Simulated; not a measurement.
SrO (rock salt, space group No. 225), plane-wave PAW PBEsol: ε∞ = 3.87, cell volume 33.61 Å³. Infrared-active transverse modes:

```
ω_TO (cm⁻¹)  oscillator strength S_xx (e²/amu)
-----------  ---------------------------------
203.0                                   0.4462
```

Compute the static dielectric constant.

Each mode adds (4.921e7/V) S/ω²: 15.85. So ε0 = 19.7.

What LO frequency does the Lyddane–Sachs–Teller relation give?

ω_LO = ω_TO √(ε0/ε∞) = 458 cm⁻¹.

Space group Fm-3m (rock salt). Symmetry was held in the PBEsol relaxation; phonons on a q-mesh show no instability. Scalar-relativistic: spin–orbit coupling is off unless named, which matters more the heavier the elements.

Potentials: the earlier of the program's two PAW sets. The files were generated under PBE; for other functionals the program regenerates the frozen cores, and for LDA and PBEsol the local potential too.
